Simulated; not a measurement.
**AcP in the rocksalt structure**

Computed with an electronic-structure code (plane waves, PAW, 600 eV cutoff): PBEsol, scalar-relativistic, no spin polarisation, Γ-centred 10×10×10 mesh, 0.05 eV Gaussian smearing. The datasets are the program's generated set soft_2.

```
CELL_PARAMETERS angstrom
0.00000 3.11162 3.11162
3.11162 0.00000 3.11162
3.11162 3.11162 0.00000
ATOMIC_POSITIONS crystal
Ac 0.50000 0.50000 0.50000
P 0.00000 0.00000 0.00000
```

The cell came from substitution into a structure type; whether the compound takes it is for experiment to say.

The cell has space group Fm-3m (read at 0.01 Å). In it the stress is -0.01, -0.01, -0.01, 0.00, 0.00, 0.00 GPa and the largest force component 0.000 eV/Å. Each change below starts from this cell, without further relaxation. Stress is in GPa, positive in compression, in the order xx, yy, zz, yz, xz, xy; energies are counted from the cell above and are free energies with the smearing's entropy, which match forces and stress in a metal.

**Question.** What happens when atom 2 (P) is moved by 0.05 Å along x?

**Answer.** The energy changes by 2.0 meV per cell, and the force on it along the shift is -0.090 eV/Å (−F/u = 1.80 eV/Å²). Stress: 0.16, -0.08, -0.08, 0.00, 0.00, 0.00.
```tsv
atom	Fx (eV/Å)	Fy	Fz
Ac1	0.090	0.000	0.000
P2	-0.090	0.000	0.000
```
In a harmonic crystal the energy would rise by −½F·u = ½ × 1.80 × 0.05² eV = 2.3 meV, close to the run's value; the rest is anharmonic or numerical.

**Question.** What stress follows from an engineering strain of -1 % in xz, atoms carried along?

**Answer.** -0.01, -0.02, -0.01, 0.00, 0.30, 0.00 GPa; the energy changes by 0.6 meV per cell.
The change of the stress over the strain gives a clamped-atom stiffness of about 30 GPa for this component.

Scalar-relativistic only: spin–orbit splittings of the heavy atoms' levels are missing.

Run times: 3 timed runs behind this (PBEsol single point; inputs of 2 atoms) took 5.5 to 6.2 s of wall time each, on 4 threads (processor not recorded). The program was a development build.
